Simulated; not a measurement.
Pd₃Au:
```cif
data_AuPd3
_chemical_formula_sum 'Pd3 Au1'
_space_group_name_H-M_alt 'P 1'
_space_group_IT_number 1
_cell_length_a 3.99531
_cell_length_b 3.99531
_cell_length_c 3.99531
_cell_angle_alpha 90.000
_cell_angle_beta 90.000
_cell_angle_gamma 90.000
loop_
_space_group_symop_operation_xyz
  'x, y, z'
loop_
_atom_site_label
_atom_site_type_symbol
_atom_site_fract_x
_atom_site_fract_y
_atom_site_fract_z
_atom_site_occupancy
Pd1 Pd 0.50000 0.50000 0.00000 1
Pd2 Pd 0.00000 0.50000 0.50000 1
Pd3 Pd 0.50000 0.00000 0.50000 1
Au1 Au 0.00000 0.00000 0.00000 1
```

This is the PBE-relaxed structure.

Q: All from PBE in a plane-wave PAW code, unless another level is named. Give the density of states at the Fermi level.

A: 1.4 states/eV per atom (mean over ±0.08 eV).

Q: What about the formation energy from the elements (no fitted shifts)?

A: -0.056 eV/atom.

Space group Pm-3m (Cu3Au type). The first step of the workflow began from a Materials Project structure, measured or hypothetical; the Crystallography Open Database copy checked does not list it. With Pd and Au taken as one species the cell has the higher symmetry Fm-3m, so it may be an ordered model of a mixed-site phase. Its standing as an ambient phase is unchecked. The cell was relaxed with PBE under the symmetry of its start; its stability against distortions is not shown here. The run is not spin-polarised. The references are the lowest solids computed at this level, not always the standard phases. Scalar-relativistic: spin–orbit coupling is off unless named, which matters more the heavier the elements.

Potentials: the later of the program's two PAW sets.
